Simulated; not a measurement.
**Notes on KCuBi₂S₄**

```
CELL_PARAMETERS angstrom
4.06178 -0.00839 -0.00947
2.04524 -6.94930 -0.00254
0.03353 0.00454 -14.41297
ATOMIC_POSITIONS crystal
Cu 0.11506 0.68250 0.51242
Cu 0.81500 0.30759 0.01708
Bi 0.34142 0.24509 0.83634
Bi 0.61215 0.76266 0.32987
S 0.24803 0.49129 0.37561
S 0.80204 0.51109 0.86288
S 0.22244 0.46485 0.64659
S 0.70417 0.54102 0.14696
Bi 0.65486 0.69938 0.69927
Bi 0.33297 0.30075 0.21397
S 0.03834 0.94928 0.77941
S 0.97738 0.05091 0.27164
K 0.07473 0.78914 0.98292
K 0.91037 0.22063 0.49855
S 0.39354 0.14380 0.00948
S 0.53279 0.86207 0.48719
```

The numbers come from plane-wave PAW DFT: PBE, collinear spin, 420 eV, 5×3×2 Γ-centred k points, fermi-dirac occupations (width 0.1 eV). Nothing was relaxed.

The state carries no moments; the state need not be the lowest.

Charges: Bader charges in e: K +0.82, Cu +0.42, Bi +1.26 to +1.30, S -1.01 to -0.91. In the mean Bi gives up most and S takes most.
Electronic structure: The gap on the k mesh is 0.88 eV; the mesh may miss the band edges, so the true gap of this level can be smaller.
Band edges: Within 0.7 eV of the edges, the states project mainly on S p (48 %) and Cu d (43 %) below the gap and on Bi p (63 %) and S p (19 %) above it.
Stress: The pressure is 1.9 GPa (compression positive), so with the atoms held at these fractions the cell would first expand; the forces are large, so a full relaxation may end otherwise. The principal stresses -0.5, 1.1, 5.2 GPa differ, so its shape would change too.

Origin: a strained cell with displaced atoms, so it need not be a known compound. Caveats: the input typed no starting moments; an odd or shifted mesh can miss the band edges, so this level's true gap may be smaller; no spin-orbit coupling, which can shift this gap by tenths of an eV; atoms or cell far from equilibrium.

Timing: the run behind this (16 atoms in its input) took 1.9 min of wall time on 2 threads of Arm Neoverse V2. Launch command: `dft run input.yaml --threads 2 --pin off --max-ram 5120MiB --backend cpu --events-out ev --progress --plain --runs-dir out`. The host was shared with other jobs. The program was a development build.
